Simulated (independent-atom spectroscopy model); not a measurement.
**Data sheet for Ba₃SiO₅ from an independent-atom model**

Density 5.665 g/cm³ (from a DFT-relaxed cell); formula mass 520 g/mol; mass fractions Ba 79.2 %, Si 5.4 %, O 15.4 %.

**X-ray optical constants.** Calculated from Henke scattering factors for independent atoms, n = 1 − δ + iβ; rough below about 100 eV and near edges. The attenuation length counts photoabsorption alone, and no critical angle is given where β exceeds 0.3 δ.

```tsv
hν (eV)	δ	β	attenuation length (μm)	critical angle (°)
84.1	1.932e-02	1.408e-02	0.0833	–
118	4.063e-02	6.020e-02	0.0139	–
676.8	1.046e-03	3.839e-04	0.380	–
1253.6	5.003e-04	2.430e-04	0.324	–
1486.7	3.885e-04	1.485e-04	0.447	–
6403.8	2.300e-05	4.318e-06	3.57	0.389
9251.7	1.172e-05	1.161e-06	9.19	0.277
12398.4	6.555e-06	3.928e-07	20.3	0.207
19400	2.657e-06	7.267e-08	70.0	0.132
```

The total electron density is 1.46 per Å³.

**Electron mean free paths.** Computed with TPP-2M (inelastic) and free-atom Dirac partial waves (elastic, transport); the effective attenuation length for overlayers is L = λ(1 − 0.738 ω) with albedo ω = λ/(λ + λ_tr). The TPP-2M gap parameter is set to 0, which shortens the paths if the solid is an insulator. Both formulas are extrapolated above 2 keV.

TPP-2M valence count per formula unit: 40; free-electron plasmon energy 19.0 eV.

```tsv
energy (eV)	inelastic λ (nm)	elastic (nm)	transport (nm)	albedo	attenuation length (nm)
200	0.681	0.397	1.42	0.324	0.518
500	1.21	0.632	3.06	0.284	0.958
518	1.24	0.644	3.17	0.281	0.984
1000	2.01	0.935	6.53	0.236	1.66
1400	2.61	1.14	9.89	0.209	2.20
1720	3.06	1.30	12.9	0.192	2.63
2000	3.45	1.42	15.7	0.181	2.99
5000	7.29	2.56	56.5	0.114	6.67
```

**Electron-excited X-ray lines.** Calculated thin-foil intensities (RBEB ionisation, xraylib yields and rates) for an ideal detector. Only a fixed set of main lines is modelled (Kα, Kβ; from Sc Lℓ, Lη, Lα, Lβ1-4,6,15, Lγ1-3; from Gd Mα and Mβ, which are rough), and Siegbahn partners within 80 eV are merged at their weighted mean. Lines under 0.5 % are left out.

Conditions: 200 keV beam, spectrum up to 40 keV.

Peaks as energy (keV) (assignment, relative intensity): 0.525 (O Kα1,2, 92.6), 1.740 (Si Kα1,2, 31.0), 1.836 (Si Kβ1,3, 0.86), 3.954 (Ba Lℓ, 3.9), 4.331 (Ba Lη, 1.2), 4.465 (Ba Lα1,2, 100.0), 4.827 (Ba Lβ1, 44.6), 4.897 (Ba Lβ3,4, 17.6), 4.994 (Ba Lβ6, 0.87), 5.157 (Ba Lβ2,15, 15.8), 5.531 (Ba Lγ1, 7.2), 5.804 (Ba Lγ2,3, 4.0), 31.817 (Ba Kα2, 7.2), 32.194 (Ba Kα1, 13.3), 36.353 (Ba Kβ1,3, 3.9), 37.257 (Ba Kβ2, 0.84).

**Photoelectron survey.** Simulated without chemical shifts from Dirac-Slater cross sections, dipole angular factors and TPP-2M paths; analyser transmission is flat. The TPP-2M gap parameter is set to 0, which shortens the paths if the solid is an insulator. At this photon energy non-dipole terms are ignored and TPP-2M is extrapolated. Listed are full shells bound by more than 14 eV, with kinetic energy above 150 eV and area above 1 % of the strongest (a doublet is listed only if both partners pass the cuts on binding and kinetic energy, and then whole if its stronger partner passes 1 %); Auger lines and the 2s levels of N, O and F are left out, and shallow levels are bands in real solids.

Conditions: photon energy 2984.3 eV, 90° between source and analyser.

Peaks as binding energy (eV) (assignment, relative intensity): 14.8 (Ba 5p3/2, 4.2), 17.0 (Ba 5p1/2, 2.2), 30.3 (Ba 5s, 2.6), 89.9 (Ba 4d5/2, 19.6), 92.6 (Ba 4d3/2, 14.0), 149.7 (Si 2s, 2.6), 178.6 (Ba 4p3/2, 27.9), 192.0 (Ba 4p1/2, 14.5), 253.5 (Ba 4s, 13.7), 532.0 (O 1s, 25.6), 780.5 (Ba 3d5/2, 100.0), 795.7 (Ba 3d3/2, 70.8), 1063.0 (Ba 3p3/2, 99.5), 1137.0 (Ba 3p1/2, 49.5), 1293.0 (Ba 3s, 37.8), 1839.0 (Si 1s, 21.9).
